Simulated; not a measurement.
BeS (C2/c), relaxed with HSE06 (plane waves, PAW): a = 5.645 Å, b = 3.288 Å, c = 5.658 Å, α = 90.00°, β = 109.70°, γ = 90.00°.

| Quantity | Result |
|---|---|
| gap (eV) | 1.92 |
| B₀ by P(V) fit (GPa) | 85.9 |

Task: The same phase is relaxed and computed with PBE in the same code. What are the cell and these values now?

Result: a = 5.6693 Å, b = 3.2925 Å, c = 5.6792 Å, α = γ = 90.00°, β = 109.61°.

gap (eV): 1.09
B₀ by P(V) fit (GPa): 84.1

Constructed cells (a structure type filled with these elements, in neither database checked): BeS, C2/c (Be on 4c, S on 4e; with the origin shifted by c/2 the same structure has Be on 4d). All cells were relaxed under the symmetry of their starts (and spin orders); stability against distortions was not tested throughout.

Potentials: the later of the program's two PAW sets.

The program is a plane-wave DFT code.
